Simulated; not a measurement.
How far is this GeAs4 from the hull?

These are results of an electronic-structure code, DFT PBE, scalar-relativistic, plane waves, PAW, not measurements. All cells share a 420 eV cutoff and Γ-centred k meshes spaced about 0.3 Å⁻¹ or finer (0.25 for metals, 2π included). No spin polarisation.

Formation energies are uncorrected and refer to the elements' standard structures at the same level.

These are static total energies at zero pressure. Weakly bound directions are ill-defined at this level, which has no dispersion term (GeAs4 C2, GeAs2 Pbam). The reference form of As is held partly by dispersion forces, which this level lacks.

The competitors are the elements and 4 reference phases of this chemical system (from databases or known types: Ge3As4, GeAs, GeAs2, GeAs3), relaxed at the same level; other known phases may be missing.

The candidate was reached from: a relaxed cell, shaken at random and relaxed again.

```
Ge As
1.0
     5.30285   -2.32538    0.00000
     5.30285    2.32538    0.00000
    -3.36647    0.00000    5.34186
Ge As
1 4
Direct
  0.64436 0.35563 0.50000
  0.41573 0.92641 0.76396
  0.07358 0.58427 0.23605
  0.11943 0.03821 0.32710
  0.96179 0.88057 0.67290
```

The lowest competing mixture at this composition:

```csv
phase,space group,source,share of atoms,ΔE_f (eV/atom)
As,-,element,0.4000,-0.0010
GeAs2,Pbam (No. 55),Materials Project,0.6000,-0.053
```

The lowest database cell of As (-0.0010) lies slightly below the reference, hence the non-zero entry.

Question: What are the hull's energy here, the candidate's formation energy and its margin?

Answer: The hull lies at -0.032 eV/atom, the weighted sum of the last column. The candidate has 0.157 eV/atom, which is 189 meV/atom above it (190 meV/atom from unrounded values). The candidate matches no cell in the subsets of the Crystallography Open Database and the Materials Project at hand. It is metastable at best. Phonons aren't part of this comparison. It holds As–As units of three or more atoms (shortest 2.57 Å).
